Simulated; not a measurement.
RaB (CrB-type structure)

The computed numbers are results of PBE, scalar-relativistic (no spin polarisation) in a plane-wave PAW code at 600 eV, 8×8×10 k-mesh, Gaussian smearing of 0.05 eV. The datasets are the program's generated set soft_2.

```xyz
4
Lattice="2.1344 -8.4066 0.0000 2.1344 8.4066 0.0000 0.0000 0.0000 3.3684" Properties=species:S:1:pos:R:3 pbc="T T T"
Ra    2.1344   -6.3791    0.8421
Ra    2.1344    6.3791    2.5263
B     2.1344   -0.1447    0.8421
B     2.1344    0.1447    2.5263
```

This is a trial structure made by placing the elements on a prototype's sites, so it needn't be the stable form.

The cell above was scaled in volume, and shape and atoms were relaxed at each volume within its symmetry. Energies are counted from the cell above.

Cell and atoms are those of this level's equilibrium.

| V (Å³/atom) | ΔE (meV/atom) | P from the stress (GPa) |
| --- | --- | --- |
| 29.010 | 3.41 | 0.98 |
| 29.615 | 0.74 | 0.45 |
| 30.219 | 0.00 | -0.03 |
| 30.824 | 0.93 | -0.44 |
| 31.428 | 3.30 | -0.80 |
| 32.334 | 9.15 | -1.25 |
| 33.241 | 17.30 | -1.56 |

Task: Do the energies and the pressures agree? Compare −ΔE/ΔV between neighbouring points (1 meV/Å³ = 0.1602 GPa) with the mean of their pressures.

Result: 
```tsv
interval (Å³/atom)	−ΔE/ΔV (GPa)	mean P (GPa)
29.01 to 29.61	0.7	0.7
29.61 to 30.22	0.2	0.2
30.22 to 30.82	-0.2	-0.2
30.82 to 31.43	-0.6	-0.6
31.43 to 32.33	-1.0	-1.0
32.33 to 33.24	-1.4	-1.4
```
They differ by 0.04 GPa at most.

Task: What do the two routes give for V0, B0 and B0′?

Result: A third-order Birch–Murnaghan fit of the energies: V0 = 30.17 Å³/atom, B0 = 22 GPa, B0′ = 6.0. A polynomial of P in ln V, with B = −dP/d ln V at P = 0: V0 = 30.19 Å³/atom, B0 = 22 GPa, B0′ = 5.1. B0′ isn't converged to its last digit.

B0·V0 = 22.3 GPa × 30.17 Å³ = 4.20 eV/atom sets the scale: near the minimum ΔE ≈ ½ B0 V0 x², with x = V/V0 − 1, and a pressure of 0.22 GPa squeezes the volume by about 1 %. At the ends of the curve: x = −3.9 % predicts 3.1 meV/atom and the run gives 3.4; x = +10.2 % predicts 21.7 meV/atom and the run gives 17.3. The lopsidedness is anharmonic: atoms resist being pushed together more than being pulled apart.

These numbers lack spin–orbit coupling. The run is a metal.

Wall times with 4 atoms in the input, where recorded: PBE single point, 2.4 min; PBE fixed-volume relaxation (6 runs), 2.3 to 2.7 min each. They ran on 2 threads of Arm Neoverse V1. Launch command: `dft run input.yaml --threads 2 --pin off --max-ram 3072MiB --backend cpu --events-out ev --progress --plain --runs-dir out`. This isn't a like-for-like benchmark. The hosts were shared, so the times are rough. The program was a development build.
